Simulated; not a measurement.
SnGe:
Space group P-6m2 (No. 187); a = 3.8250 Å, b = 3.8250 Å, c = 3.7109 Å, α = 90.00°, β = 90.00°, γ = 120.00°

| atom | site | symmetry | x | y | z |
|---|---|---|---|---|---|
| Sn | 1a | -6m2 | 0.0000 | 0.0000 | 0.0000 |
| Ge | 1f | -6m2 | 0.6667 | 0.3333 | 0.5000 |

Relaxed with PBEsol.

Problem. Decompose the optical modes at the zone centre into irreducible representations, and say which are infrared and Raman allowed.

Solution. Point group -6m2: Γ_opt = A2'' + E'. Infrared: A2'', E'. Raman: E'.

Problem. Assign frequencies (DFPT, plane-wave PAW PBEsol).

Solution. A2'' 134, E' 141 cm⁻¹.

A made-up cell: these elements were put on the sites of a structure type; neither database checked (COD, Materials Project) lists it. Its standing as an ambient phase is unchecked. Symmetry was held in the PBEsol relaxation; of distortions, only those at the zone centre were tested. As this level gives no gap, phonon frequencies hold no LO–TO term and depend on the k-mesh and smearing (Fermi–Dirac, 0.1 eV here). Scalar-relativistic: spin–orbit coupling is off unless named, which matters more the heavier the elements.

Potentials: the earlier of the program's two PAW sets. The files were generated under PBE; for other functionals the program regenerates the frozen cores, and for LDA and PBEsol the local potential too.
